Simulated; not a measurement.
# Sn: stiffness from a series of strains

```yaml
crystal:
  lattice:
    - [0.00000, 3.24560, 3.24560]
    - [3.24560, 0.00000, 3.24560]
    - [3.24560, 3.24560, 0.00000]
  atoms:
    - { symbol: Sn, position: [0.50000, 0.50000, 0.50000] }
    - { symbol: Sn, position: [0.75000, 0.75000, 0.75000] }
```

Atom numbers follow the list: Sn1, Sn2.

Conventional cell: a = 6.491 Å, b = 6.491 Å, c = 6.491 Å, α = 90.00°, β = 90.00°, γ = 90.00°. Around Sn (atom 1) lie 4 Sn at 2.81 Å.

The cell is COD entry 9008568, as deposited and not checked against the literature; nothing was relaxed.

Spin–orbit coupling is left out, though it moves levels of the heavy atoms by tenths of an eV or more.

Level of theory: DFT, LDA, all-electron LAPW, scalar-relativistic.

Sampling and basis: a Γ-centred 9×9×9 k mesh, Fermi–Dirac smearing of 0.03 eV, basis error target 0.25 meV/atom, no spin polarisation.

The strain is applied along the Cartesian axes of the cell as listed (the other components stay zero). Fractional coordinates are held (clamped ions).

σ is the change of stress from the unstrained cell, whose pressure is -0.35 GPa (positive in compression); in σ tension is positive, so slopes are stress–strain coefficients at that pressure. In a metal the k mesh adds noise.

Only quantities that a quadratic follows smoothly over the whole series are listed; rougher ones are left out.

```
εxx = εyy  σzz (GPa)  σxx (GPa)
  -0.0300      -2.33      -3.38
  -0.0100      -0.68      -1.01
   0.0000       0.00       0.00
   0.0100       0.62       0.89
   0.0200       1.17       1.71
   0.0300       1.64       2.44
```

Problem. Fit the series and read off the stiffness at zero strain.

Solution. Least-squares fits y = p0 + p1 x + p2 x² to the rows give σzz (GPa): p1 = 66, p2 = -390; σxx (GPa): p1 = 96.7, p2 = -520. So 2 C12 = 66 GPa and C11 + C12 = 97 GPa.

Problem. One run, at εxx = εyy = -0.0200, is withheld. Predict its row.

Solution. The fits give -1.47, -2.15; the run gave -1.45, -2.14.

Timing: 7 timed runs behind this (inputs of 2 atoms) took 39 to 41 s of wall time each (median 40 s), on one thread of Arm Neoverse V1 or Arm Neoverse V2. Launch command: `dft run input.yaml --threads 1 --pin off --max-ram 3072MiB --backend cpu --events-out ev --progress --plain --runs-dir out`. The hosts were shared with other jobs. The program was a development build.
